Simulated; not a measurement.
NaCuO2:
```cif
data_Cu2Na2O4
_chemical_formula_sum 'Na2 Cu2 O4'
_space_group_name_H-M_alt 'C2/m'
_space_group_IT_number 12
_space_group_name_Hall '-C 2y'
_cell_length_a 6.38794
_cell_length_b 2.72917
_cell_length_c 6.07683
_cell_angle_alpha 90.000
_cell_angle_beta 120.751
_cell_angle_gamma 90.000
loop_
_atom_site_label
_atom_site_type_symbol
_atom_site_symmetry_multiplicity
_atom_site_Wyckoff_symbol
_atom_site_fract_x
_atom_site_fract_y
_atom_site_fract_z
_atom_site_occupancy
Na1 Na 2 c 0.50000 0.50000 0.50000 1
Cu1 Cu 2 a 0.00000 0.00000 0.00000 1
O1 O 4 i 0.06814 0.50000 0.22702 1
```
(The calculation used a cell of 4 atoms; values per cell refer to that cell.)

Relaxed at zero pressure with DFT-r²SCAN with PAW potentials.

Problem. The volume is raised by 3 % and shape and atoms relax at that volume. What pressure results, and how do the axes share the change?

Solution. -1.6 GPa; a 2.0 %, b 0.2 %, c 0.2 %; the energy rises by 2 meV/atom.

Problem. The gap sampled on the k-mesh is 0.88 eV before. And after?

Solution. 0.89 eV.

Problem. Give the new structure.

Solution. 
Space group C2/m (No. 12); a = 6.516 Å, b = 2.736 Å, c = 6.090 Å, α = γ = 90.00°, β = 120.25°

```json
[
 {"atom": "Na", "site": "2c", "symmetry": "2/m", "x": "0.5000", "y": "0.5000", "z": "0.5000"},
 {"atom": "Cu", "site": "2a", "symmetry": "2/m", "x": "0.0000", "y": "0.0000", "z": "0.0000"},
 {"atom": "O", "site": "4i", "symmetry": "m", "x": "0.0733", "y": "0.5000", "z": "0.2275"}
]
```

The phase is kept; no other phase was compared at this pressure.

The workflow started from a Materials Project entry (that database holds measured and hypothetical structures alike); the Crystallography Open Database files this formula in space group No. 12, but the cells were not matched. Its standing as an ambient phase is unchecked. The cell was relaxed with r²SCAN under the symmetry of its start; of distortions, only those at the zone centre were tested. The run is not spin-polarised. No Hubbard U is applied.

Potentials: the later of the program's two PAW sets.
